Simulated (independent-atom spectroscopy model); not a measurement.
## X-ray reflectivity of InSb / VO₂ / GaP / WSe₂ / InP

Calculated: specular X-ray reflectivity by Parratt recursion with Névot-Croce roughness and Henke factors; no beam divergence or background; θ is the grazing angle of incidence, not 2θ. Photon energy 8047.8 eV; layers from the top.

```tsv
layer	density (g/cm³)	thickness (nm)	roughness of its top (nm)
InSb	5.62	23.3	0.98
VO₂	4.25	3.9	0.73
GaP	3.59	13.5	0.73
WSe₂	8.99	12.6	0.29
InP	4.81	substrate	0.63
```

| θ (°) | log₁₀ R |
| --- | --- |
| 0.07 | -0.02 |
| 0.09 | -0.03 |
| 0.11 | -0.04 |
| 0.13 | -0.04 |
| 0.15 | -0.05 |
| 0.17 | -0.06 |
| 0.19 | -0.07 |
| 0.21 | -0.08 |
| 0.23 | -0.10 |
| 0.25 | -0.12 |
| 0.27 | -0.16 |
| 0.29 | -0.23 |
| 0.31 | -0.26 |
| 0.33 | -0.48 |
| 0.35 | -1.49 |
| 0.37 | -0.66 |
| 0.39 | -0.94 |
| 0.41 | -1.81 |
| 0.43 | -0.89 |
| 0.45 | -1.15 |
| 0.47 | -2.73 |
| 0.49 | -1.93 |
| 0.51 | -1.76 |
| 0.53 | -1.80 |
| 0.55 | -1.89 |
| 0.57 | -2.68 |
| 0.59 | -2.55 |
| 0.61 | -1.83 |
| 0.63 | -1.83 |
| 0.65 | -2.39 |
| 0.67 | -3.02 |
| 0.69 | -2.24 |
| 0.71 | -2.20 |
| 0.73 | -2.65 |
| 0.75 | -4.14 |
| 0.77 | -3.20 |
| 0.79 | -2.96 |
| 0.81 | -2.93 |
| 0.83 | -2.91 |
| 0.85 | -3.18 |
| 0.87 | -3.93 |
| 0.89 | -3.04 |
| 0.91 | -2.65 |
| 0.93 | -2.67 |
| 0.95 | -3.06 |
| 0.97 | -3.67 |
| 0.99 | -3.26 |
| 1.01 | -3.10 |
| 1.03 | -3.36 |
| 1.05 | -4.21 |
| 1.07 | -4.18 |
| 1.09 | -3.69 |
| 1.11 | -3.61 |
| 1.13 | -3.63 |
| 1.15 | -3.74 |
| 1.17 | -4.00 |
| 1.19 | -3.98 |
| 1.21 | -3.60 |
| 1.23 | -3.44 |
| 1.25 | -3.54 |

The reflectivity stays below one half from 0.33° on. Away from its ends the grid shows 10 minima deeper than 0.02 in log₁₀ R, and log₁₀ R is -3.5 at 1.25°.
